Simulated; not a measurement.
Will it converge? Sr₃Cr₂Br₂O₅

Sr₃Cr₂Br₂O₅ is taken as a generated cell with substituted elements and displaced atoms (not relaxed), 12 atoms in the cell.

```xyz
12
Lattice="-0.0276 3.8527 0.0081 3.9329 -0.0276 -0.0387 2.0771 1.8865 -12.7092" Properties=species:S:1:pos:R:3 pbc="T T T"
Cr    1.7862    2.0468   -1.9719
Cr    4.1431    3.9139  -10.9562
O     3.9119    1.7131  -10.6479
O     2.1309    3.7362  -10.4794
O     1.8816    3.8194   -2.1995
O     3.7663    2.0322   -2.4786
Sr    2.1623    1.8181   -8.8654
Sr    4.1487    3.9387   -3.9294
Br    2.0262    2.0009   -5.1796
Br    4.1823    3.8012   -7.6766
Sr    0.0873    3.6817   -0.0600
O     3.8537    3.9082  -12.5555
```

Numbers behind element symbols give the atom's place in this list.

All numbers below come from a development build ahead of 0.2.0, DFT, PBE+U, PAW, plane waves, scalar-relativistic.

```yaml
Hubbard_term_Dudarev_form: U − J = 6.7 eV on Cr d, on Löwdin-orthonormalised all-electron atomic orbitals
Plane-wave_cutoff: 420 eV
k-point_mesh: 4×4×1 (Γ-centred)
Occupations: Fermi–Dirac smearing, 0.02 eV
Valence_electrons: 102
Spin: collinear, starting moments Cr1 3.00, Cr2 3.00 μB
```

The total moment includes the space between the atomic spheres.

The starting density is a sum of atomic densities. β is the mixing step of the charge; the magnetisation has a step of its own, which the program sets unless it is named.

A static U favours moments and orbital order; the result depends on U and need not be the measured state. Only one magnetic start was run, with no search, so the state need not be the lowest.

Default run: converged in 26 iterations, ferromagnetic, site moments Cr1 2.45, Cr2 2.00 μB, total 6.00 μB per cell, a gap of 0.09 eV on the k-mesh. The search for lower states is off, and runs that name a mixer don't switch to direct minimisation.

(1) What happens with Broyden, β 0.3, preconditioner Kerker scaled by the density of states (limit 100 iterations)?

(2) Outcome with Fermi–Dirac width 0.003 eV, no switch to direct minimisation (limit 100 iterations)?

(3) What happens with linear mixing, β 0.9, no preconditioner (limit 100 iterations)?

(4) What happens with direct minimisation (limit 150 iterations)?

(5) Rank these settings by the iterations they needed, fewest first.
A. direct minimisation
B. default SCF settings
C. Broyden, β 0.3, preconditioner Kerker scaled by the density of states

Answers

(1) Converged in 27 iterations: the same free energy, forces change by up to 0.001 eV/Å.

(2) Converged in 23 iterations: free energy unchanged, zero-width estimate unchanged, forces change by up to 0.012 eV/Å.

(3) Cut off at the time limit after 32 iterations. The run falls into a cycle of 2 steps and the residual stays around 1e+05 eV: the energy estimate swings by 800 eV, as each step overshoots and the next one undoes it.

(4) Converged in 16 iterations: the same free energy.

(5) A (16), B (26), C (27).

Time and hardware: 5 timed runs behind this (inputs of 12 atoms; 1 unconverged or failed) lasted 37 s to 12 min of wall time each (median 46 s), on 2 threads of Arm Neoverse V1. Launch command: `dft run input.yaml --threads 2 --pin off --max-ram 5120MiB --backend cpu --events-out ev --progress --plain --runs-dir out`. The hosts were shared with other jobs.
